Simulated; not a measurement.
hypothetical Ag₂S (anti-fluorite)

```
CELL_PARAMETERS angstrom
      0.00000     3.09564     3.09564
      3.09564     0.00000     3.09564
      3.09564     3.09564     0.00000
ATOMIC_POSITIONS crystal
  S  0.00000 0.00000 0.00000
  Ag 0.25000 0.25000 0.25000
  Ag 0.75000 0.75000 0.75000
```

The atoms are displaced by Q × the pattern below (from a DFPT mode at Γ, largest move 1; Q in Å), at fixed cell. It is one choice among 3 degenerate patterns.

```
atom      x      y       z
----  -----  -----  ------
S1    0.000  0.000   1.000
Ag2   0.000  0.000  -0.149
Ag3   0.000  0.000  -0.149
```

Calculation: r2SCAN (plane waves to 500 eV, PAW, scalar-relativistic). k mesh 9×9×9 (Γ-centred), Fermi-Dirac smearing 0.05 eV. E stands for the smeared free energy. With partly filled bands, energies and forces of such displacements shift with the k mesh and the smearing. Ag2S was placed on the fluorite prototype; in this space group it isn't among the measured cells at hand, so it is a hypothetical phase, unless it forms under other conditions; the measured ambient cells at hand have space group No. 14. Ag2S was relaxed with its symmetry unable to fall. At this level the bands of Ag2S touch or barely overlap. The zero of ΔE is the undisplaced structure. The last digit holds for this mesh only.

```tsv
Q (Å)	ΔE (meV/cell)
-0.180	7.27
-0.150	4.85
-0.120	3.00
-0.090	1.64
-0.060	withheld
-0.030	0.18
0.000	0.00
0.030	0.18
0.060	withheld
0.090	1.64
0.120	3.00
0.150	4.85
0.180	7.27
```

Fit an even polynomial form (powers 2, 4) to the given rows and predict ΔE at Q = 0.060.

Least squares on the 11 given rows: ΔE = (195.4)·Q² + (893.9)·Q⁴, in meV/cell with Q in Å; root-mean-square residual 0.002 meV/cell. At 0.060 the fit gives 0.72 meV/cell; the calculation gives 0.71 meV/cell, so the two agree to within the rounding of the last digit. The quadratic term alone would give 0.70 meV/cell.

(A displaced cell: forces are minus the slopes of the energy, force constants its curvatures, and phonons follow from these.)
